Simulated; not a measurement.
Relaxed-ion elastic tensor of ScBRh3 (cubic perovskite, Pm-3m) in GPa (Voigt order), the unnamed program at the PBE level (PAW); density 8.67 g/cm³, 13.96 Å³ per atom.

```
 388   102   102   0.0   0.0   0.0
 102   388   102   0.0   0.0   0.0
 102   102   388   0.0   0.0   0.0
 0.0   0.0   0.0  76.4   0.0   0.0
 0.0   0.0   0.0   0.0  76.4   0.0
 0.0   0.0   0.0   0.0   0.0  76.4
```

Question: Is the crystal mechanically stable?

Answer: Yes: the smallest eigenvalue of C is 76.4 GPa.

Question: Work out the Voigt, Reuss and Hill averages.

Answer: K_V = 197, K_R = 197, K_H = 197; G_V = 103, G_R = 93.9, G_H = 98.5 GPa.

Question: Give Young's modulus, Poisson's ratio, Pugh's ratio and the universal anisotropy index.

Answer: E = 9KG/(3K + G) = 253 GPa; ν = 0.29; K/G = 2.00 (ductile by the Pugh limit of 1.75); A_U = 5G_V/G_R + K_V/K_R − 6 = 0.49.

Question: Estimate the sound speeds and the Debye temperature.

Answer: v_l = √((K + 4G/3)/ρ) = 6160 m/s, v_t = √(G/ρ) = 3370 m/s, mean 3760 m/s; Θ = (h/k)(3n/4πV)^(1/3) v_m = 465 K.

Question: Give the Zener ratio and Young's modulus along [100], [110] and [111].

Answer: A = 2C44/(C11 − C12) = 0.53; 1/E = S11 − 2(S11 − S12 − S44/2)Γ with Γ = 0, 1/4, 1/3 gives 345, 226, 203 GPa.

Question: Solve the Christoffel equation for the three sound speeds along [100], [110], [111].

Answer: Eigenvalues of C_ijkl n_j n_l equal ρv². In km/s, slowest first: [100] 2.97, 2.97, 6.69; [110] 2.97, 4.06, 6.09; [111] 3.73, 3.73, 5.87.

The workflow started from a Materials Project entry (that database holds measured and hypothetical structures alike); the Crystallography Open Database files this formula in space group No. 221, but the cells were not matched. Its standing as an ambient phase is unchecked. Symmetry was held in the PBE relaxation; of distortions, only those at the zone centre were tested. The run is not spin-polarised. As this level gives no gap, shear constants depend on the k-mesh and smearing (Fermi–Dirac, 0.1 eV here).

Potentials: the later of the program's two PAW sets.
